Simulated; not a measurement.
Settings compared: Ge2CN2

input.yaml:

```yaml
crystal:
  lattice:
    - [4.594767, 2.83742, 0.0]
    - [4.594767, -2.83742, 0.0]
    - [0.0, 0.0, -5.038687]
  atoms:
    - { symbol: Ge, position: [0.317, 0.031, 0.647] }
    - { symbol: Ge, position: [0.683, 0.969, 0.147] }
    - { symbol: Ge, position: [0.969, 0.683, 0.647] }
    - { symbol: Ge, position: [0.031, 0.317, 0.147] }
    - { symbol: "N", position: [0.343, 0.059, 0.303] }
    - { symbol: "N", position: [0.657, 0.941, 0.803] }
    - { symbol: "N", position: [0.941, 0.657, 0.303] }
    - { symbol: "N", position: [0.059, 0.343, 0.803] }
    - { symbol: C, position: [0.27, 0.73, 0.77] }
    - { symbol: C, position: [0.73, 0.27, 0.27] }
  symmetry: { tolerance: 0.0003 }
kpoints:
  mp_grid: { grid: [4, 4, 4], shift: [0, 0, 0] }
magnetization:
  spin_polarized: false
scf:
  occupations: { method: fermi_dirac }
hamiltonian:
  pseudopotentials: { kind: paw }
  xc: pbesol
basis:
  ecutwfc: 420
output:
  forces: true
  stress: true
  eigenvalues: true
  write_density: true
  write_potential: true
  elf: true
  volumetric_format: npy
```

Run with:

```bash
dft run input.yaml --threads 1 --pin off --max-ram 2560MiB --backend cpu --events-out ev --progress --plain --runs-dir out
```

Origin of the cell: a known structure type with other elements, at an estimated volume, so it need not be a known compound.

The smearing width isn't typed, so it takes its default of 0.1 eV.

Output of this run (shortened):

```
Pseudopotentials: kind: paw
Pseudopotential: Ge, paw, valence charge 14, recommended cutoff 420 eV (normal), Ge.paw
Pseudopotential: N, paw, valence charge 5, recommended cutoff 420 eV (normal), N.paw
Pseudopotential: C, paw, valence charge 4, recommended cutoff 420 eV (normal), C.paw
Functional definition: PBEsol
  exchange = pbesol_x
  correlation = pbesol_c
Crystal: 10 atoms, lattice volume = 131.382 Å³
Basis set: ecut = 420 eV, 2551 PW (Γ), exchange–correlation on 80×80×72 points (8 copies of the dense FFT grid, shifted against one another)
Bands: 52, of which v1, the nominal top of the filled ones, is band 42 counted from 1 (41 counted from 0)
Symmetry: 4 space group operations
Space group: Cmc21 (ITA 36), of the structure as read, at distance tolerance 1.5e-3 Å
k-points: 21 of 64 (time reversal used)
[… 8 lines left out …]
Initial density: superposition of atomic densities (neutral atoms: chi_scale 0, normalization atom), corrected by the library's trained network
Functional: x = pbesol(κ = 0.804, μ = 0.123457), c = pbesol(β = 0.046)
SCF iter   1: F=—  HF=-19011.306263 eV  Δρ=1.10e-2  dr2=1.95e-1  defer=49
SCF iter   2: F=—  HF=-19011.272925 eV  Δρ=4.26e-3  dr2=1.56e-2  defer=68
SCF iter   3: F=—  HF=-19011.269280 eV  Δρ=1.75e-3  dr2=4.27e-3  defer=68
SCF iter   4: F=—  HF=-19011.268036 eV  Δρ=9.41e-4  dr2=1.44e-3  defer=68
SCF iter   5: F=—  HF=-19011.267795 eV  Δρ=2.39e-4  dr2=1.30e-4  defer=68
SCF iter   6: F=—  HF=-19011.267778 eV  Δρ=9.66e-5  dr2=1.45e-5  defer=68
SCF iter   7: F=—  HF=-19011.267784 eV  Δρ=4.75e-5  dr2=2.19e-6  defer=68
SCF iter   8: F=—  HF=-19011.267783 eV  Δρ=1.17e-5  dr2=1.84e-7  defer=68
SCF iter   9: F=-19011.267783 eV  HF=-19011.267783 eV  Δρ=4.67e-6  dr2=2.66e-8
SCF 1 converged in 9 iterations: F = -19011.267783 eV  dr2 = 2.66e-8
SCF converged after 9 iterations
Free energy (F): -19011.267783 eV
Harris-Foulkes:  -19011.267783 eV  (|F-HF|=1.33e-8)
Internal energy: -19011.077985 eV  (E = F + TS)
E sigma→0 (E₀):  -19011.172884 eV
Entropy (-TS):   -0.189799 eV (-18.980 meV/atom)
Fermi energy:    7.556229 eV
--- Per-component energies (eV) ---
  E_band       = -636.692669
  E_kinetic    = 1149.845562
  E_local      = -12120.505472  (includes V_loc(G=0)·N_el)
  E_nonlocal   = 1944.116482
  E_hartree    = 5219.108839
  E_xc         = -630.046007
  E_vxc        = -677.737591  (∫ρ·V_xc dr)
  E_paw        = -8613.805550  (= ΣΔE_a)
  E_vpaw       = -1370.631944  (= ΣTr[D̂ρ^β])
  E_aug_tail   = 0.001465  (compensation charges beyond the density's cutoff)
  E_ewald      = -5963.619644
  E_core_change = 3.826341  (= ΣΔE_core)
  E_smearing   = -0.189799  (= −TS)
  Σ components = -19011.267783   (vs F -19011.267783, Δ=0.00e0)
--- Forces (eV/Å), atoms counted from 1 ---
  atom   1  Ge     0.023351     0.604547    -1.333837
  atom   2  Ge    -0.023351    -0.604547    -1.333837
[… 3 lines left out …]
  atom   6  N      0.076676     0.145514     1.526624
  atom   7  N      0.076676    -0.145514     1.526624
  atom   8  N     -0.076676     0.145514     1.526624
  atom   9  C      0.000000     0.473121    -0.385509
  atom  10  C      0.000000    -0.473121    -0.385509
  max |Σ_I F_I| component: 1.29e-4 eV/Å
--- Stress (GPa, compression-positive) ---
       19.471226      -0.000000       0.000000
       -0.000000       7.456977      -0.000000
        0.000000      -0.000000      17.061325
  P = ⅓ Tr σ = 14.6632 GPa (146.632 kbar)
```

The same input was run again with these changes:

1. `scf.algorithm` default → density_mixing; `hamiltonian.pseudopotentials` { kind: paw } → { kind: paw, source: jth }; `kpoints.mp_grid.grid` [4, 4, 4] → [1, 1, 1]
2. `scf.eigensolver.kind` default → davidson; `basis.precision` default → f64; `accuracy` default → high
3. `scf.n_extra_bands` default → 16
4. `basis.ecutrho_ratio` default → 0; `scf.max_iter` default → 50

```
 run            end  SCF iterations  P (GPa)  max force component (eV/Å)  moment (μB)  ΔE(σ→0) (meV/atom)
base      converged               9    14.66                       1.527            –                   0
   1  input refused               0        –                           –            –                   –
   2      converged              12    14.66                       1.527            –                0.00
   3      converged               9    14.66                       1.527            –                0.00
   4  input refused               0        –                           –            –                   –
```

Energies are compared only where functional, datasets, charge and starting cell are the same.

Caveats of the base run: no spin, though holes on the anions or broken bonds may carry moments; the k mesh is coarse if the cell is a metal.

The base run ran for 20 s on 1 thread of Arm Neoverse V1 (shared host), peak memory 0.4 GiB, from the program's own first density.
